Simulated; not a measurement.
Consider the following.

ReS$_{2}$:
```xyz
3
Lattice="1.5240 0.8799 6.1169 -1.5240 0.8799 6.1169 0.0000 -1.7598 6.1169" Properties=species:S:1:pos:R:3 pbc="T T T"
Re     0.0000     0.0000     0.0036
S      0.0000     0.0000    13.8407
S      0.0000     0.0000    10.6225
```

This is the LDA-relaxed structure.

Problem. All from LDA in a plane-wave PAW code, unless another level is named. Estimate the electronic character.

Solution. metallic (no gap).

Problem. What about the formation energy from the elements (no fitted shifts)?

Solution. -0.38 eV/atom.

Problem. What about the density of states at the Fermi level?

Solution. 0.67 states/eV per atom (mean over ±0.08 eV).

Space group R3m. The cell is a constructed one: a structure type filled with these elements; neither database checked (COD, Materials Project) lists it. Whether it is the stable phase at ambient conditions was not checked. The LDA relaxation kept the symmetry of its start; its stability against distortions is not shown here. The run is not spin-polarised. A crystal of weakly bound layers computed without a dispersion correction: the cell and the soft elastic constants depend strongly on that. With an odd number of electrons in the cell and no spin polarisation, the count alone makes it a metal. The references are the lowest solids computed at this level, not always the standard phases. Spin–orbit coupling is left out wherever it is not named.

Potentials: the earlier of the program's two PAW sets. The files were generated under PBE; for other functionals the program regenerates the frozen cores, and for LDA and PBEsol the local potential too.
